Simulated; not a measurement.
B in space group I4_132 (No. 214; B on 8a), a = b = c = 4.6326 Å, α = β = γ = 90.00°; the cell used has 4 atoms.

Relaxed with PBEsol. DFT-PBEsol with PAW potentials gives a gap of 1.41 eV.

Task: What gap does HSE06 give on the same cell (PAW)?

Result: 2.42 eV, 1.02 eV more. The hybrid was solved on a coarser mesh and at special points; its gap is the smallest among all of these.

```json
[
 {"k": "Γ", "v1 PBEsol": "-1.68", "c1 PBEsol": "1.43", "v1 HSE06": "___", "c1 HSE06": "___"},
 {"k": "H", "v1 PBEsol": "-2.56", "c1 PBEsol": "4.60", "v1 HSE06": "-2.71", "c1 HSE06": "6.13"},
 {"k": "P", "v1 PBEsol": "-0.13", "c1 PBEsol": "3.37", "v1 HSE06": "___", "c1 HSE06": "___"},
 {"k": "N", "v1 PBEsol": "-1.40", "c1 PBEsol": "2.83", "v1 HSE06": "___", "c1 HSE06": "___"}
]
```

Task: Top valence (v1) and lowest conduction level (c1) in eV from each method's valence maximum (which need not be a listed point): supply the withheld HSE06 values.

Result: 
- Γ, v1 HSE06: -1.87
- Γ, c1 HSE06: 2.47
- N, v1 HSE06: -1.35
- N, c1 HSE06: 3.78
- P, v1 HSE06: -0.15
- P, c1 HSE06: 4.55

Cost on shared cores: the PBEsol run (SCF on a 8×8×8 mesh, then bands and DOS) very roughly 10 core-seconds, the HSE06 run (SCF on 6×6×6, then a few points) about 70 core-seconds (a rough figure); the tasks are unlike.

The start of the workflow was typed in or built on a structure type; neither database checked (COD, Materials Project) lists it. It is not the phase usual at ambient conditions (space group No. 166). The cell was relaxed with PBEsol under the symmetry of its start; phonons on a q-mesh show weakly imaginary modes.

Potentials: the earlier of the program's two PAW sets. The files were generated under PBE; for other functionals the program regenerates the frozen cores, and for LDA and PBEsol the local potential too.
